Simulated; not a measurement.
InSb (wurtzite, P6_3mc) is relaxed with plane-wave PAW PBEsol. What lattice parameters of the conventional cell result?

a = 4.597 Å, c = 7.565 Å.

Give the free coordinates with the occupied sites.

In one choice of origin and axes:

```tsv
atom	site	symmetry	x	y	z
In	2b	3m.	0.3333	0.6667	0.0004
Sb	2b	3m.	0.3333	0.6667	0.3746
```

Is it a metal or does it have a gap at this level?

No gap at this level.

The start of the workflow was typed in or built on a structure type; neither database checked (COD, Materials Project) lists it. It is not the phase usual at ambient conditions (space group No. 216). Symmetry was held in the PBEsol relaxation; of distortions, only those at the zone centre were tested. Spin–orbit coupling is left out wherever it is not named.

Potentials: the later of the program's two PAW sets.
